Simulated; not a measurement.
**Data sheet: AlCu3 (DFT)**

AlCu3:
```cif
data_AlCu3
_chemical_formula_sum 'Al1 Cu3'
_space_group_name_H-M_alt 'P 1'
_space_group_IT_number 1
_cell_length_a 3.64252
_cell_length_b 3.64252
_cell_length_c 3.64252
_cell_angle_alpha 90.000
_cell_angle_beta 90.000
_cell_angle_gamma 90.000
loop_
_space_group_symop_operation_xyz
  'x, y, z'
loop_
_atom_site_label
_atom_site_type_symbol
_atom_site_fract_x
_atom_site_fract_y
_atom_site_fract_z
_atom_site_occupancy
Al1 Al 0.00000 0.00000 0.00000 1
Cu1 Cu 0.50000 0.50000 0.00000 1
Cu2 Cu 0.00000 0.50000 0.50000 1
Cu3 Cu 0.50000 0.00000 0.50000 1
```

Space group Pm-3m (No. 221), Cu3Au type; conventional cell a = 3.643 Å, b = 3.643 Å, c = 3.643 Å, α = 90.00°, β = 90.00°, γ = 90.00°.

Method: the unnamed program at the r²SCAN level (PAW). Structure relaxed to zero pressure with the same functional. Other levels are named where they apply.

### Cell and energy

```json
{
 "volume_per_atom": "12.08 Å³",
 "density": "7.48 g/cm³",
 "Formation energy from the elements (no fitted shifts)": "-0.19 eV/atom"
}
```

### Electronic structure

```json
{
  "electronic_character": "metallic (no gap)",
  "Density of states at the Fermi level": "0.29 states/eV per atom (mean over ±0.08 eV)"
}
```

### Mechanics

```json
{
 "Bulk modulus (Birch–Murnaghan fit)": "150 GPa",
 "Pressure derivative B′": "4.7",
 "Elastic constants (relaxed ions, GPa)": "C11 = 172, C12 = 140, C44 = 99.5",
 "mechanical_stability": "stable (all eigenvalues of C positive)",
 "hill_bulk_and_shear_moduli": "151 and 49.2 GPa",
 "Young's modulus": "133 GPa",
 "Poisson's ratio": "0.35",
 "debye_temperature_from_the_elastic_constants": "374 K"
}
```

### Phonons

```json
{
  "highest_zone_centre_frequency": "9.11 THz",
  "zone_centre_stability": "no imaginary mode at Γ"
}
```

### Charges

```json
{
 "bader_charges": "Al +1.60, Cu -0.53 e"
}
```

The first step of the workflow began from a Materials Project structure, measured or hypothetical; the Crystallography Open Database copy checked does not list it. With Al and Cu taken as one species the cell has the higher symmetry Fm-3m, so it may be an ordered model of a mixed-site phase. Whether it is the stable phase at ambient conditions was not checked. The cell was relaxed with r²SCAN under the symmetry of its start. The run is not spin-polarised. As this level gives no gap, shear constants depend on the k-mesh and smearing (Fermi–Dirac, 0.1 eV here). As this level gives no gap, phonon frequencies hold no LO–TO term and depend on the k-mesh and smearing (Fermi–Dirac, 0.1 eV here). The references are the lowest solids computed at this level, not always the standard phases.

Potentials: the later of the program's two PAW sets.
